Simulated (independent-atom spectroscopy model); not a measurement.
## Ba₂YOsO₆: neutron scattering length density

Material: Ba₂YOsO₆, density 7.11 g/cm³ (from a DFT-relaxed cell). Calculated from tabulated bound coherent scattering lengths (real part) and cross sections, with absorption scaled as 1/v; nuclear scattering only.

Wavelength 4 Å.

```
Scattering length density                                : 4.18 × 10⁻⁶ Å⁻²
Critical q                                               : 0.0145 Å⁻¹
Absorption coefficient                                   : 0.286 cm⁻¹
Incoherent coefficient                                   : 0.00494 cm⁻¹
N × coherent cross section (no crystal structure)        : 0.355 cm⁻¹
1/e length, absorption and incoherent                    : 34.4 mm
X-ray scattering length density at Cu Kα (rₑNΣf₁, Henke) : 49.9 × 10⁻⁶ Å⁻²
```
